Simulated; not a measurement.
Input file for the program:

Input:
```yaml
crystal:
  lattice:
    - [0.0, 3.05356, 3.05356]
    - [3.05356, 0.0, 3.05356]
    - [3.05356, 3.05356, 0.0]
  atoms:
    - { symbol: In, position: [0.75, 0.75, 0.75] }
    - { symbol: As, position: [0.0, 0.0, 0.0] }
kpoints:
  mp_grid: { grid: [8, 8, 8] }
hamiltonian:
  xc: r2scan
  pseudopotentials: { paw: { folder: ./paw }, kind: paw }
scf:
  occupations: { method: gaussian, width: 0.01 }
relax:
  f_tol: 0.01
  max_steps: 60
  cell: { stress_tol: 0.008 }
output: { eigenvalues: true }
```

Output (shortened):

```
Pseudopotential: In, paw, valence charge 13
Pseudopotential: As, paw, valence charge 15
Functional definition: r2SCAN
Crystal: 2 atoms, lattice volume = 56.944 Å³
Basis set: ecut = 500 eV, 1459 PW (Γ), exchange–correlation on 128×128×128 points (64 copies of the dense FFT grid, shifted against one another)
Bands: 18, of which v1, the nominal top of the filled ones, is band 14 counted from 1 (13 counted from 0)
Symmetry: 24 space group operations
Space group: F-43m (ITA 216), of the structure as read, at distance tolerance 3.8e-5 Å
k-points: 29 of 512 (time reversal used)
iter 1 solved again at ethr=1.65e-3 eV; its pass at ethr=3.10e-3 eV (dr2=4.61e-1 eV) is discarded
SCF iter   1: F=—  HF=-10477.235262 eV  |F-HF|=—  |Δ(HF+E_count)|=         —  Δρ=3.18e-2  dr2=4.65e-1  dr2_τ=1.07e-2  ethr=1.65e-3  ⟨swp⟩=1.0  Hψ=3403  notcnv=0
preconditioner: auto → none
SCF iter   2: F=—  HF=-10477.239805 eV  |F-HF|=—  |Δ(HF+E_count)|=   4.54e-3  Δρ=1.49e-2  dr2=8.54e-2  dr2_τ=1.07e-3  ethr=1.65e-3  ⟨swp⟩=2.1  Hψ=696  notcnv=0
SCF iter   3: F=—  HF=-10477.249008 eV  |F-HF|=—  |Δ(HF+E_count)|=   9.20e-3  Δρ=2.54e-3  dr2=6.24e-3  dr2_τ=1.59e-4  ethr=3.05e-4  ⟨swp⟩=2.3  Hψ=1062  notcnv=0
SCF iter   4: F=—  HF=-10477.246290 eV  |F-HF|=—  |Δ(HF+E_count)|=   2.72e-3  Δρ=7.48e-4  dr2=2.02e-4  dr2_τ=6.15e-6  ethr=2.23e-5  ⟨swp⟩=3.0  Hψ=1152  notcnv=0
SCF iter   5: F=—  HF=-10477.246303 eV  |F-HF|=—  |Δ(HF+E_count)|=   1.30e-5  Δρ=2.36e-4  dr2=1.03e-5  dr2_τ=4.00e-7  ethr=7.23e-7  ⟨swp⟩=2.0  Hψ=898  notcnv=0
SCF iter   6: F=—  HF=-10477.246305 eV  |F-HF|=—  |Δ(HF+E_count)|=   2.44e-6  Δρ=6.07e-5  dr2=9.55e-7  dr2_τ=2.79e-8  ethr=3.68e-8  ⟨swp⟩=2.1  Hψ=800  notcnv=0
SCF iter   7: F=-10477.246305 eV  HF=-10477.246305 eV  |F-HF|=1.20e-9  |Δ(HF+E_count)|=   2.57e-7  Δρ=3.66e-6  dr2=9.54e-9  dr2_τ=1.10e-10  ethr=3.57e-10  ⟨swp⟩=6.6  Hψ=2440  notcnv=0
SCF 1 converged in 7 iterations: F = -10477.246305 eV  dr2 = 9.54e-9
relax step   1: F+E_penalty+E_count = -10477.24630543 eV  Δ(F+E_penalty+E_count) = +0.000e0 eV  max|allowed force component| = 1.414e-16 eV/Å  Δτ_max = 0.0000 Å  P = +0.014 GPa  Ω = 56.944 Å³  (7 SCF iters, dr2 threshold 1.00e-7 eV, accepted)
Crystal: 2 atoms, lattice volume = 56.964 Å³
iter 1 solved again at ethr=4.22e-10 eV; its pass at ethr=3.10e-3 eV (dr2=1.18e-7 eV) is discarded
SCF iter   1: F=—  HF=-10477.246303 eV  |F-HF|=—  |Δ(HF+E_count)|=         —  Δρ=9.87e-6  dr2=9.20e-8  dr2_τ=5.04e-7  ethr=4.22e-10  ⟨swp⟩=2.3  Hψ=3055  notcnv=0
preconditioner: auto → none
SCF iter   2: F=—  HF=-10477.246305 eV  |F-HF|=—  |Δ(HF+E_count)|=   1.75e-6  Δρ=8.66e-6  dr2=7.20e-8  dr2_τ=6.94e-10  ethr=3.29e-10  ⟨swp⟩=2.3  Hψ=794  notcnv=0
SCF iter   3: F=—  HF=-10477.246305 eV  |F-HF|=—  |Δ(HF+E_count)|=   1.64e-8  Δρ=4.30e-6  dr2=9.64e-9  dr2_τ=8.04e-11  ethr=2.57e-10  ⟨swp⟩=2.0  Hψ=619  notcnv=0
SCF iter   4: F=-10477.246305 eV  HF=-10477.246305 eV  |F-HF|=3.38e-10  |Δ(HF+E_count)|=  5.64e-10  Δρ=9.22e-7  dr2=3.40e-10  dr2_τ=2.40e-11  ethr=1.63e-12  ⟨swp⟩=3.1  Hψ=2311  notcnv=0
SCF 2 converged in 4 iterations: F = -10477.246305 eV  dr2 = 3.40e-10
relax step   2: F+E_penalty+E_count = -10477.24630453 eV  Δ(F+E_penalty+E_count) = +8.975e-7 eV  max|allowed force component| = 2.009e-17 eV/Å  Δτ_max = 0.0000 Å  P = -0.006 GPa  Ω = 56.964 Å³  energy of the carried Pulay correction = -1.330e-6 eV  (4 SCF …
Crystal: 2 atoms, lattice volume = 56.964 Å³
iter 1 solved again at ethr=7.52e-8 eV; its pass at ethr=3.10e-3 eV (dr2=2.11e-5 eV) is discarded
SCF iter   1: F=—  HF=-10477.246304 eV  |F-HF|=—  |Δ(HF+E_count)|=         —  Δρ=8.70e-7  dr2=2.39e-10  dr2_τ=2.40e-11  ethr=7.52e-8  ⟨swp⟩=3.1  Hψ=4148  notcnv=0
preconditioner: auto → none
SCF iter   2: F=—  HF=-10477.246305 eV  |F-HF|=—  |Δ(HF+E_count)|=   7.09e-7  Δρ=5.44e-7  dr2=2.20e-10  dr2_τ=6.64e-12  ethr=8.54e-13 (applied; sched 1.00e-12)  ⟨swp⟩=3.8  Hψ=1379  notcnv=0
SCF iter   3: F=—  HF=-10477.246305 eV  |F-HF|=—  |Δ(HF+E_count)|=  2.55e-11  Δρ=1.75e-7  dr2=1.04e-11  dr2_τ=3.71e-13  ethr=7.87e-13 (applied; sched 1.00e-12)  ⟨swp⟩=2.2  Hψ=663  notcnv=0
SCF iter   4: F=—  HF=-10477.246305 eV  |F-HF|=—  |Δ(HF+E_count)|=    0.00e0  Δρ=5.59e-8  dr2=1.03e-12  dr2_τ=1.15e-13  ethr=3.73e-14 (applied; sched 1.00e-12)  ⟨swp⟩=2.0  Hψ=906  notcnv=0
SCF iter   5: F=-10477.246305 eV  HF=-10477.246305 eV  |F-HF|=1.82e-12  |Δ(HF+E_count)|=    0.00e0  Δρ=2.29e-8  dr2=2.66e-13  dr2_τ=1.83e-14  ethr=1.00e-12  ⟨swp⟩=5.0  Hψ=1933  notcnv=0
SCF 3 converged in 5 iterations: F = -10477.246305 eV  dr2 = 2.66e-13
relax step   3: F+E_penalty+E_count = -10477.24630453 eV  Δ(F+E_penalty+E_count) = -1.692e-10 eV  max|allowed force component| = 4.785e-17 eV/Å  Δτ_max = 0.0000 Å  P = -0.006 GPa  Ω = 56.964 Å³  stress off target by 6.36e-3 GPa  SCF on the basis re-selected …
basis re-selected at this cell: Δ(F+E_penalty+E_count) = -1.692e-10 eV, ΔP = +0.000 GPa vs the last step
the relaxation is at rest under the 24 symmetry operations that the run kept from its start: a minimum is not shown …
SCF converged after 5 iterations
Stability not checked: this state was not tested for a lower state beside it, because too few of the mixer's solves of this state at the end of the SCF gave a …
Free energy (F): -10477.246305 eV
Harris-Foulkes:  -10477.246305 eV  (|F-HF|=1.82e-12)
Internal energy: -10477.246305 eV  (E = F + TS)
E sigma→0 (E₀):  -10477.246305 eV
Fermi energy:    7.093977 eV
--- Per-component energies (eV) ---
  E_band       = -344.736278
  E_kinetic    = 315.815701
  E_local      = -3519.951625  (includes V_loc(G=0)·N_el)
  E_nonlocal   = -65.667717
  E_hartree    = 1749.397979
  E_xc         = -197.327258
  E_vxc        = -172.460203  (∫ρ·V_xc dr)
  E_paw        = -6260.944685  (= ΣΔE_a)
  E_vpaw       = -411.901432  (= ΣTr[D̂ρ^β])
  E_aug_tail   = -0.000046  (compensation charges beyond the density's cutoff)
  E_vtau       = 10.633081  (kinetic-family band-sum trace: ∫τ·v_τ [+ j·A + Jᵃ·Aᵃ] dr)
  E_ewald      = -2498.076809
  E_core_change = -0.491845  (= ΣΔE_core)
  E_smearing   =  0.000000  (= −TS)
  E_closure    = 0.000000  (closes the sum)
  Σ components = -10477.246305   (vs F -10477.246305, Δ=0.00e0)
  [band-id]    e_kinetic+e_local+e_nonlocal+2·e_hartree+e_vxc+e_vpaw+e_augmentation_tail+e_vtau = -344.736282   (vs E_band -344.736278, Δ=-3.80e-6)
--- Forces (eV/Å), atoms counted from 1 ---
  atom   1  In     0.00000000     0.00000000     0.00000000
  atom   2  As     0.00000000     0.00000000     0.00000000
  max |Σ_I F_I| component: 8.93e-17 eV/Å
--- Stress (GPa, compression-positive) ---
       -0.006360       0.000000       0.000000
        0.000000      -0.006360       0.000000
        0.000000       0.000000      -0.006360
  P = ⅓ Tr σ = -0.0064 GPa (-0.064 kbar)
--- Band table (eV; the first three rows and the last of 29) ---
  k-point 0: bands = ["-28.5310", "-28.5310", "-28.5310", "-28.5220", "-28.5220", "-7.7727", "-7.7727", "-7.7727", "-7.6465", "-7.6465", "-5.0462", "7.0520", "7.0520", "7.0520", "7.1347", "11.3167", "11.3167", "11.3167"]
  k-point 1: bands = ["-28.5310", "-28.5309", "-28.5309", "-28.5220", "-28.5220", "-7.7918", "-7.7670", "-7.7670", "-7.6466", "-7.6466", "-4.8853", "5.2526", "6.8668", "6.8668", "8.3771", "11.4528", "11.5943", "11.5943"]
  k-point 2: bands = ["-28.5310", "-28.5308", "-28.5308", "-28.5220", "-28.5220", "-7.8350", "-7.7547", "-7.7547", "-7.6453", "-7.6453", "-4.4464", "3.4060", "6.4960", "6.4960", "8.5818", "12.0290", "12.0290", "12.5446"]
  k-point 28: bands = ["-28.5309", "-28.5309", "-28.5304", "-28.5220", "-28.5217", "-7.9274", "-7.7226", "-7.6999", "-7.6608", "-7.6383", "-3.0207", "1.3979", "4.1469", "4.2509", "11.5175", "11.6334", "12.4665", "13.5466"]
--- Relaxed structure (2 steps of the walk, 2 accepted, 1 SCFs on fresh bases) ---
  F+E_penalty+E_count = -10477.24630453 eV   max|allowed force component| = 4.785e-17 eV/Å   (the final SCF, on the basis selected at the relaxed cell)
  cell:  # Å, volume = 56.9637 Å³
    - [0.0, 3.0539087570190064, 3.0539087570190064]
    - [3.0539087570190064, 0.0, 3.0539087570190064]
    - [3.0539087570190064, 3.0539087570190064, 0.0]
  atoms:
    - { symbol: In, position: [0.75, 0.75, 0.75] }
    - { symbol: As, position: [0.0, 0.0, 0.0] }
```

Cost: about 30 core-seconds (a rough figure) on shared cores.

The r²SCAN relaxation kept the symmetry of its start. Scalar-relativistic: spin–orbit coupling is off unless named, which matters more the heavier the elements.

Potentials: the earlier of the program's two PAW sets. The files were generated under PBE; for other functionals the program regenerates the frozen cores, and for LDA and PBEsol the local potential too.

The program is a plane-wave DFT code.
